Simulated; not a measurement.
According to LDA in a plane-wave PAW code, YPd3 in the Cu3Au type structure (Pm-3m) relaxes to a = 4.016 Å. Pd has 12 nearest neighbours from 2.84 Å (cuboctahedral). Its formation energy from the elements is -86 kJ/mol of atoms, with no fitted shifts.

Electronic character: metallic (no gap).

An equation-of-state fit gives a bulk modulus of 162 GPa. The relaxed-ion elastic constants in GPa are C11 = 223, C12 = 132, C44 = 85.3. The elastic constants imply a Debye temperature near 332 K. The highest mode at Γ lies at 198 cm⁻¹.

The workflow started from a Materials Project entry (that database holds measured and hypothetical structures alike); the Crystallography Open Database files this formula in space group No. 221, but the cells were not matched. Whether it is the stable phase at ambient conditions was not checked. The cell was relaxed with LDA under the symmetry of its start; of distortions, only those at the zone centre were tested. No spin polarisation was allowed. As this level gives no gap, shear constants depend on the k-mesh and smearing (Fermi–Dirac, 0.1 eV here). As this level gives no gap, phonon frequencies hold no LO–TO term and depend on the k-mesh and smearing (Fermi–Dirac, 0.1 eV here). The references are the lowest solids computed at this level, not always the standard phases. Spin–orbit coupling is left out wherever it is not named.

Potentials: the later of the program's two PAW sets.
